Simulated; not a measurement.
Input:

Input:
```yaml
crystal:
  lattice:
    - [0.0, 3.190168425, 3.190168425]
    - [3.190168425, 0.0, 3.190168425]
    - [3.190168425, 3.190168425, 0.0]
  atoms:
    - { symbol: Te, position: [0.0, 0.0, 0.0] }
    - { symbol: Pb, position: [0.5, 0.5, 0.5] }
kpoints:
  mp_grid: { grid: [8, 8, 8] }
  band_path:
    path:
      - [[0.0, 0.0, 0.0], [0.5, 0.0, 0.5], [0.625, 0.25, 0.625]]  # Γ-X-U
      - [[0.375, 0.375, 0.75], [0.0, 0.0, 0.0], [0.5, 0.5, 0.5], [0.5, 0.25, 0.75], [0.5, 0.0, 0.5]]  # K-Γ-L-W-X
      - [VBM, CBM]
    npoints: 18
basis: { xc_grid: 2 }
hamiltonian:
  xc: lda
  pseudopotentials: { kind: paw }
scf:
  n_extra_bands: 8
  convergence: { dr2_threshold: 0.0000000001 }
  occupations: { method: fixed }
checkpoint: { write: static.run }
output:
  forces: true
  stress: true
  eigenvalues: true
  cutoff_correction: 700 eV
  dos:
    e_range: [-15.0, 12.0]
    de: 0.05
    nscf_kmesh: { grid: [11, 11, 11] }
    projected: { site_lists: { cell: [Pb, Te] } }
```

Output (shortened):

```
Pseudopotential: Te, paw, valence charge 16
Pseudopotential: Pb, paw, valence charge 14
Functional definition: SPW92
Crystal: 2 atoms, lattice volume = 64.934 Å³
Basis set: ecut = 420 eV, 1243 PW (Γ), exchange–correlation on 64×64×64 points (8 copies of the dense FFT grid, shifted against one another)
Bands: 23, of which v1, the nominal top of the filled ones, is band 15 counted from 1 (14 counted from 0)
Symmetry: 48 space group operations
Space group: Fm-3m (ITA 225), of the structure as read, at distance tolerance 4.0e-5 Å
k-points: 29 of 512
SCF iter   1: F=—  HF=-18430.273560 eV  |F-HF|=—  |Δ(HF+E_count)|=         —  Δρ=4.36e-3  dr2=6.56e-3  ethr=1.77e-3  ⟨swp⟩=4.9  Hψ=2657  notcnv=0  defer=160
preconditioner: auto → none
SCF iter   2: F=—  HF=-18430.269247 eV  |F-HF|=—  |Δ(HF+E_count)|=   4.31e-3  Δρ=1.84e-3  dr2=1.00e-3  ethr=2.19e-5  ⟨swp⟩=2.1  Hψ=1252  notcnv=0  defer=165
SCF iter   3: F=—  HF=-18430.269108 eV  |F-HF|=—  |Δ(HF+E_count)|=   1.39e-4  Δρ=4.20e-4  dr2=2.44e-4  ethr=3.34e-6  ⟨swp⟩=2.1  Hψ=936  notcnv=0  defer=165
SCF iter   4: F=—  HF=-18430.269028 eV  |F-HF|=—  |Δ(HF+E_count)|=   7.94e-5  Δρ=1.41e-4  dr2=8.70e-6  ethr=8.15e-7  ⟨swp⟩=2.9  Hψ=898  notcnv=0  defer=164
SCF iter   5: F=—  HF=-18430.269028 eV  |F-HF|=—  |Δ(HF+E_count)|=   5.89e-7  Δρ=3.15e-5  dr2=6.04e-7  ethr=2.90e-8  ⟨swp⟩=2.0  Hψ=1012  notcnv=0  defer=117
SCF iter   6: F=—  HF=-18430.269029 eV  |F-HF|=—  |Δ(HF+E_count)|=   9.37e-7  Δρ=5.40e-6  dr2=1.34e-8  ethr=2.01e-9  ⟨swp⟩=2.0  Hψ=1012  notcnv=0  defer=114
SCF iter   7: F=—  HF=-18430.269029 eV  |F-HF|=—  |Δ(HF+E_count)|=  2.51e-10  Δρ=6.87e-7  dr2=3.45e-10  ethr=4.47e-11  ⟨swp⟩=2.3  Hψ=826  notcnv=0  defer=113
SCF iter   8: F=-18430.269029 eV  HF=-18430.269029 eV  |F-HF|=1.46e-11  |Δ(HF+E_count)|=  1.24e-10  Δρ=1.40e-7  dr2=1.20e-11  ethr=1.00e-12  ⟨swp⟩=12.1  Hψ=4502  notcnv=0
SCF 1 converged in 8 iterations: F = -18430.269029 eV  dr2 = 1.20e-11
NSCF: frozen V_eff on 16 k-points
NSCF: frozen V_eff on 16 k-points
NSCF: frozen V_eff on 16 k-points
NSCF: frozen V_eff on 13 k-points
NSCF: frozen V_eff on 12 k-points
NSCF: frozen V_eff on 10 k-points
NSCF: frozen V_eff on 13 k-points
NSCF: frozen V_eff on 5 k-points
NSCF: frozen V_eff on 3 k-points
NSCF: frozen V_eff on 3 k-points
NSCF: frozen V_eff on 129 k-points
NSCF: frozen V_eff on 56 k-points
SCF converged after 8 iterations
Free energy (F): -18430.269029 eV
Harris-Foulkes:  -18430.269029 eV  (|F-HF|=1.46e-11)
Internal energy: -18430.269029 eV  (E = F + TS)
E sigma→0 (E₀):  -18430.269029 eV
Estimated correction to a cutoff of 700 eV: -0.002377 eV
Fermi energy:    8.970951 eV
--- Per-component energies (eV) ---
  E_band       = -310.276887
  E_kinetic    = 471.043227
  E_local      = -2339.053093  (includes V_loc(G=0)·N_el)
  E_nonlocal   = 49.439790
  E_hartree    = 1232.410435
  E_xc         = -343.918914
  E_vxc        = -239.485582  (∫ρ·V_xc dr)
  E_paw        = -14611.357032  (= ΣΔE_a)
  E_vpaw       = -717.041735  (= ΣTr[D̂ρ^β])
  E_aug_tail   = -0.000169  (compensation charges beyond the density's cutoff)
  E_ewald      = -2889.434222
  E_core_change = 0.600948  (= ΣΔE_core)
  E_smearing   =  0.000000  (= −TS)
  E_closure    =  0.000000  (closes the sum)
  Σ components = -18430.269029   (vs F -18430.269029, Δ=0.00e0)
  [band-id]    e_kinetic+e_local+e_nonlocal+2·e_hartree+e_vxc+e_vpaw+e_augmentation_tail = -310.276691   (vs E_band -310.276887, Δ=1.96e-4)
--- Forces (eV/Å), atoms counted from 1 ---
  atom   1  Te     0.00000000     0.00000000     0.00000000
  atom   2  Pb     0.00000000     0.00000000     0.00000000
  max |Σ_I F_I| component: 0.0 eV/Å
--- Stress (GPa, compression-positive) ---
       -0.000024       0.000000       0.000000
        0.000000      -0.000024       0.000000
        0.000000       0.000000      -0.000024
  P = ⅓ Tr σ =  0.0000 GPa ( 0.000 kbar)
--- Band table (eV; the first three rows and the last of 29) ---
  k-point 0: bands = ["-27.2317", "-27.2317", "-27.2242", "-27.2242", "-27.2242", "-7.7154", "-7.7154", "-7.6994", "-7.6994", "-7.6994", "-3.4230", "3.3348", "7.4962", "7.4962", "7.4962", "13.0128", "13.0128", "13.0128", "14.7403", "14.7403", "14.7403", "16.1327", "16.6361"]
  k-point 1: bands = ["-27.2317", "-27.2317", "-27.2242", "-27.2242", "-27.2242", "-7.7178", "-7.7178", "-7.6990", "-7.6969", "-7.6969", "-3.2824", "2.8555", "7.5394", "7.5394", "7.7702", "12.2112", "12.4003", "12.4003", "14.5242", "15.0440", "15.0440", "17.3023", "17.6914"]
  k-point 2: bands = ["-27.2316", "-27.2316", "-27.2241", "-27.2240", "-27.2240", "-7.7245", "-7.7245", "-7.6982", "-7.6899", "-7.6899", "-2.8765", "1.7993", "7.6739", "7.6739", "8.2570", "10.9999", "11.3377", "11.3377", "14.8356", "15.8683", "15.8683", "19.3268", "19.8433"]
  k-point 28: bands = ["-27.2319", "-27.2313", "-27.2238", "-27.2238", "-27.2231", "-7.7725", "-7.7188", "-7.6908", "-7.6908", "-7.6684", "-1.4395", "0.7629", "4.9200", "4.9200", "8.5771", "10.5307", "14.1674", "14.1674", "15.8661", "15.8661", "20.3302", "20.3744", "20.8822"]
```

Cost: about 24 core-seconds (a rough figure) on shared cores.

Symmetry was held in the LDA relaxation; of distortions, only those at the zone centre were tested. Spin–orbit coupling is left out wherever it is not named.

Potentials: the later of the program's two PAW sets.

The program is a plane-wave DFT code.
